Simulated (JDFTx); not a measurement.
System: AlB2(1 0 -1 0) (P6/mmm bulk; lattice of mp-944, not re-optimised at this level), 1x1 cell of 10 atoms in 10 planes (Al outermost, slab composition Al4B6), area 9.76 Å² a face, 7.7 Å between the outermost planes in a cell 23.8 Å high; k mesh 8×6×1, Fermi width 0.01 Ha, no spin polarisation. Whether this polymorph is the ambient one wasn't checked.

Profiles through the double layer of this slab, charged, in linear PCM (GLSSA13), water, 0.5 M NaCl; PBE, GBRV ultrasoft potentials, plane waves to 20/100 Ha, JDFTx (a modified build). z is the height above the outermost atoms, φ the plane-averaged electrostatic potential energy of an electron (zero in the bulk liquid), ρ_b the bound charge of solvent and ions, s the cavity shape function (0 in the solid, 1 in the liquid).

```tsv
z (Å)	n (e/Å³)	s	φ (eV)	ρ_b (10⁻³ e/Å³)
0.90	0.0915	0.00	-1.644	0.00
1.36	0.0416	0.00	-0.765	0.28
1.81	0.0156	0.00	-0.101	1.52
2.26	0.0054	0.13	0.031	2.37
2.72	0.0019	0.69	0.031	1.95
3.17	0.0006	0.99	0.028	0.73
3.62	0.0002	1.00	0.026	0.26
4.08	0.0001	1.00	0.023	0.10
4.53	0.0000	1.00	0.021	0.04
4.98	0.0000	1.00	0.019	0.02
5.44	0.0000	1.00	0.017	0.01
5.89	0.0000	1.00	0.015	0.01
6.34	0.0000	1.00	0.014	0.00
6.80	0.0000	1.00	0.012	0.00
7.25	0.0000	1.00	0.011	0.00
7.70	0.0000	1.00	0.010	0.00
```

Task: Is the electrode positively or negatively charged, and roughly by how much?

Result: Negatively: σ = -5.3 μC/cm² per face. The liquid's bound charge is of the opposite sign overall, and far from the surface φ decays with the screening length (4.3 Å).
